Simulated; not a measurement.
A starting guess for CuI:

```xyz
2
Lattice="0.0000 3.1180 3.1180 3.1180 0.0000 3.1180 3.1180 3.1180 0.0000" Properties=species:S:1:pos:R:3 pbc="T T T"
I      4.6770     4.6770     4.6770
Cu     0.0000     0.0000     0.0000
```

**Question.** What pressure does the unnamed program at the PBEsol level (PAW) find here?

**Answer.** -4.9 GPa.

**Question.** Cell and atoms are relaxed under the start's symmetry. What changes?

**Answer.** The volume shrinks by 13.6 % and the energy changes by -74 meV/atom; space group F-43m. Structure at the end of this first relaxation, on a coarse k-mesh:
```xyz
2
Lattice="0.0000 2.9699 2.9699 2.9699 0.0000 2.9699 2.9699 2.9699 0.0000" Properties=species:S:1:pos:R:3 pbc="T T T"
I      4.4548     4.4548     4.4548
Cu     0.0000     0.0000     0.0000
```

The cell was relaxed with PBEsol under the symmetry of its start. The run is not spin-polarised. Spin–orbit coupling is left out wherever it is not named.

Potentials: the later of the program's two PAW sets.
